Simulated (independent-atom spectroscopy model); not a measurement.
HfMg₁₄Bi: ion backscattering

Material: HfMg₁₄Bi, density 3.284 g/cm³ (from a DFT-relaxed cell). Simulated ion backscattering from a thin film (Rutherford cross sections with L'Ecuyer screening, mean atomic weights, no energy loss or resonances); ideal resolution, and atoms about as light as the ion give no peak.

Conditions: 2 MeV ⁴He ions, scattering angle 160°.

```
energy (keV)  assignment  relative intensity  kinematic factor  cross section (b/sr)
        1049          Mg                28.3            0.5247                 0.188
        1833          Hf                75.5            0.9167                  7.03
        1857          Bi               100.0            0.9284                  9.31
```
